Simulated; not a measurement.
An input:

Input:
```yaml
crystal:
  lattice:
    - [0.0, 3.0470867765, 3.0470867765]
    - [3.0470867765, 0.0, 3.0470867765]
    - [3.0470867765, 3.0470867765, 0.0]
  atoms:
    - { symbol: Li, position: [0.75, 0.75, 0.75] }
    - { symbol: Li, position: [0.5, 0.5, 0.5] }
    - { symbol: Zn, position: [0.25, 0.25, 0.25] }
    - { symbol: Zn, position: [0.0, 0.0, 0.0] }
kpoints:
  mp_grid: { grid: [12, 12, 12] }
  band_path:
    path:
      - [[0.0, 0.0, 0.0], [0.5, 0.0, 0.5], [0.625, 0.25, 0.625]]  # Γ-X-U
      - [[0.375, 0.375, 0.75], [0.0, 0.0, 0.0], [0.5, 0.5, 0.5], [0.5, 0.25, 0.75], [0.5, 0.0, 0.5]]  # K-Γ-L-W-X
    npoints: 18
hamiltonian:
  xc: r2scan
  pseudopotentials: { kind: paw }
scf:
  n_extra_bands: 8
  convergence: { dr2_threshold: 0.0000000001 }
  occupations: { method: gaussian, width: 0.1 }
checkpoint: { write: metal.run }
output:
  forces: true
  stress: true
  eigenvalues: true
  cutoff_correction: 700 eV
  dos:
    e_range: [-15.0, 12.0]
    de: 0.05
    nscf_kmesh: { grid: [18, 18, 18] }
    projected: { site_lists: { cell: [Li, Zn] } }
```

**Question.** How many symmetry operations and irreducible k-points will the run report?

**Answer.** 48 operations, 72 of 1728 k-points.

**Question.** With a cutoff of 500 eV, how many plane waves at Γ?

**Answer.** 1459.

It took around 20 core-seconds (rough) on shared server cores.

Space group Fd-3m. The workflow started from a Materials Project entry (that database holds measured and hypothetical structures alike); the Crystallography Open Database files this formula in space group No. 227, but the cells were not matched. Whether it is the stable phase at ambient conditions was not checked. The cell was relaxed with r²SCAN under the symmetry of its start; whether a distortion lowers the energy is not shown.

Potentials: the later of the program's two PAW sets.

The program is a plane-wave DFT code.
